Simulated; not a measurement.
Simulated powder pattern, Cu Kα, λ = 1.54184 Å (kinematic, ideal powder, no thermal factors, no anomalous dispersion; the 30 strongest lines at most, above 1 %, up to 2θ = 90°):

```json
[
 {"2θ (°)": "21.01", "I/Imax (%)": "93"},
 {"2θ (°)": "28.79", "I/Imax (%)": "39"},
 {"2θ (°)": "30.95", "I/Imax (%)": "13"},
 {"2θ (°)": "32.77", "I/Imax (%)": "27"},
 {"2θ (°)": "33.93", "I/Imax (%)": "12"},
 {"2θ (°)": "34.23", "I/Imax (%)": "12"},
 {"2θ (°)": "34.41", "I/Imax (%)": "100"},
 {"2θ (°)": "37.43", "I/Imax (%)": "19"},
 {"2θ (°)": "42.77", "I/Imax (%)": "30"},
 {"2θ (°)": "45.46", "I/Imax (%)": "47"},
 {"2θ (°)": "46.58", "I/Imax (%)": "73"},
 {"2θ (°)": "46.66", "I/Imax (%)": "37"},
 {"2θ (°)": "49.55", "I/Imax (%)": "44"},
 {"2θ (°)": "53.51", "I/Imax (%)": "13"},
 {"2θ (°)": "54.37", "I/Imax (%)": "35"},
 {"2θ (°)": "63.74", "I/Imax (%)": "14"},
 {"2θ (°)": "63.89", "I/Imax (%)": "9.3"},
 {"2θ (°)": "65.37", "I/Imax (%)": "18"},
 {"2θ (°)": "67.91", "I/Imax (%)": "8.3"},
 {"2θ (°)": "68.70", "I/Imax (%)": "14"},
 {"2θ (°)": "70.69", "I/Imax (%)": "5.4"},
 {"2θ (°)": "71.40", "I/Imax (%)": "6.2"},
 {"2θ (°)": "72.12", "I/Imax (%)": "6.5"},
 {"2θ (°)": "74.91", "I/Imax (%)": "18"},
 {"2θ (°)": "78.94", "I/Imax (%)": "7.7"},
 {"2θ (°)": "79.83", "I/Imax (%)": "10"},
 {"2θ (°)": "82.60", "I/Imax (%)": "15"},
 {"2θ (°)": "84.76", "I/Imax (%)": "19"},
 {"2θ (°)": "84.95", "I/Imax (%)": "9.1"},
 {"2θ (°)": "87.37", "I/Imax (%)": "24"}
]
```

The pattern belongs to a structure relaxed with PBEsol (plane waves, PAW).

Pick the material that matches.
(A) CaSe, rock salt
(B) CoPtO2, R-3m (Pt on 3a, Co on 3b, O on 6c)
(C) Ge2Pt, Pnnm (Ge on 4g, Pt on 2a)
(D) BiB, P6_222 (B on 3c, Bi on 3d)

C, Ge2Pt, Pnnm (Ge on 4g, Pt on 2a)

Give the lattice parameters.

a = 5.779 Å, b = 6.202 Å, c = 2.920 Å.

The first step of the workflow began from a Materials Project structure, measured or hypothetical; the Crystallography Open Database files this formula in space group No. 58, but the cells were not matched. Whether it is the stable phase at ambient conditions was not checked. The cell was relaxed with PBEsol under the symmetry of its start; of distortions, only those at the zone centre were tested. The run is not spin-polarised. Scalar-relativistic: spin–orbit coupling is off unless named, which matters more the heavier the elements.

Potentials: the later of the program's two PAW sets.
